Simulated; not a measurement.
Relaxed polymorphs of TePb. Calculation: r2SCAN (plane waves to 500 eV, PAW, scalar-relativistic). One row is withheld; estimate it from its structure type, its coordination and the trend of the others.

```tsv
structure	coordination	E − E(first row) (eV/atom)	V (Å³/atom)	gap (eV, no SOC)
Fm-3m, cF8, rock salt type	Pb 6 (octahedral), Te 6 (octahedral)	0.000	34.91	1.10
P6₃/mmc, hP4, NiAs type	Pb 6 (octahedral), Te 6 (trigonal prismatic)	?	?	?
P-6m2, hP2, AFLOW prototype AB_hP2_187_d_a (B_h, as in WC)	–	0.14	35.42	0.00
Pmma, oP4	–	0.243	35.05	0.07
P3m1, hP2	–	0.098	38.17	0.51
P6₃mc, hP8	–	0.142	42.74	1.42
P6₃/mmc, hP4	–	0.127	43.13	1.39
Pnma, oP8, AFLOW prototype AB_oP8_62_c_c (B31, as in MnP)	–	0.104	36.26	0.72
```

Question: Some entries are withheld; supply them.

Answer: 
- P6₃/mmc, hP4, NiAs type, E − E(first row) (eV/atom): 0.041
- P6₃/mmc, hP4, NiAs type, V (Å³/atom): 35.45
- P6₃/mmc, hP4, NiAs type, gap (eV, no SOC): 0.39

The withheld cell: P6₃/mmc (No. 194), hP4, NiAs type; a = b = 4.545 Å, c = 7.929 Å, α = β = 90.00°, γ = 120.00°; Pb 2a (0.000, 0.000, 0.000); Te 2c (0.333, 0.667, 0.250). Coordination numbers (neighbours up to the widest gap in distance over summed covalent radii, below 1.35; n+m marks a second, longer set; metal–metal contacts left out).

Probably no minimum, since a slightly shaken restart fell lower: P-6m2, hP2, AFLOW prototype AB_hP2_187_d_a (B_h, as in WC) (by 0.04 eV/atom, to P3m1); P6₃/mmc, hP4 (by 0.13 eV/atom, to Fm-3m). Each run could gain symmetry but not lose that of its start, so entries can be saddle points. From databases, or of a type measured for this composition: Fm-3m, cF8, rock salt type; the others are generated cells (placed on structure types, drawn at random, substituted or restacked) that were not matched to a known phase here. Static energies at zero pressure. No spin polarisation in the result. Spin-orbit coupling is missing; with elements this heavy it can move band edges by tenths of an eV or more.
